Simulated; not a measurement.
A scan (energy against volume; even scaling of the relaxed cell, symmetry kept) gave these values. All values below come from r2SCAN (plane waves to 500 eV, PAW, scalar-relativistic).

The bulk modulus at fixed cell shape B₀ (third-order Birch-Murnaghan fit) is 93.6 GPa. The pressure derivative B₀′ (fit) is 4.4. The equilibrium volume of the fit comes out as 18.92 Å³/atom.

Of these crystals, all scanned alike, which one is it?
A) hypothetical PbS (space group P6_3/mmc)
B) ZrSi₂ (C49 type, space group Cmcm)
C) ZnSiP₂ (chalcopyrite)
D) SiC (wurtzite)

C, ZnSiP₂ (chalcopyrite). The others have, for the bulk modulus at fixed cell shape: PbS 44.7 GPa, SiC 228 GPa, ZrSi2 133 GPa

All were relaxed with their symmetry unable to fall. PbS was placed on the wurtzite prototype; in this space group it isn't among the measured cells at hand, so it is a hypothetical phase, unless it forms under other conditions; the measured ambient cells at hand have space group No. 225. Relaxed ZnSiP2 has the space group of a phase filed in the COD or a table of measured cells, and wasn't matched to it further. Relaxed ZrSi2 has the space group of a phase filed in the COD or a table of measured cells, and wasn't matched to it further. Spin-orbit coupling is left out. The relaxation of PbS began in P6_3mc and ended in this group. ZrSi2 is run without spin polarisation. With the shape held, the modulus is that of even scaling; a crystal free to change shape is softer.

(Under strain, the slope of the energy per volume gives the stress and its curvature an elastic modulus.)
